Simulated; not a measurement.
FeCo (CsCl type)

```xyz
2
Lattice="2.8387 0.0000 0.0000 0.0000 2.8387 0.0000 0.0000 0.0000 2.8387" Properties=species:S:1:pos:R:3 pbc="T T T"
Fe     0.0000     0.0000     0.0000
Co     1.4193     1.4193     1.4193
```

The relaxed cell is deformed in two ways at once: its volume V is scaled, and at that volume it is stretched along z (the c axis of the conventional cell) so that c/a changes. Fractional atomic positions are held.

Level of theory: r2SCAN (plane waves to 500 eV, PAW, scalar-relativistic). k mesh 16×16×16 (Γ-centred), Fermi-Dirac smearing 0.05 eV. Compression counts positive. With partly filled bands, the response to shear is sensitive to the k mesh, so small differences along c/a are uncertain. FeCo was relaxed with its symmetry unable to fall. Relaxed FeCo ends ferromagnetic. The magnetic order is the one the run started from; other orders were not tried.

At one point of the scan the stress tensor (GPa) is:

```
    6.5      0.0      0.0
    0.0      6.5      0.0
    0.0      0.0     -4.7
```

Q: Which point is it?
(A) V/V₀ = 0.987, (c/a)/(c/a)₀ = 1.080
(B) V/V₀ = 0.960, (c/a)/(c/a)₀ = 1.053
(C) V/V₀ = 0.973, (c/a)/(c/a)₀ = 1.080
(D) V/V₀ = 0.987, (c/a)/(c/a)₀ = 1.053

A: A, V/V₀ = 0.987, (c/a)/(c/a)₀ = 1.080

(Under strain, the slope of the energy per volume gives the stress and its curvature an elastic modulus.)
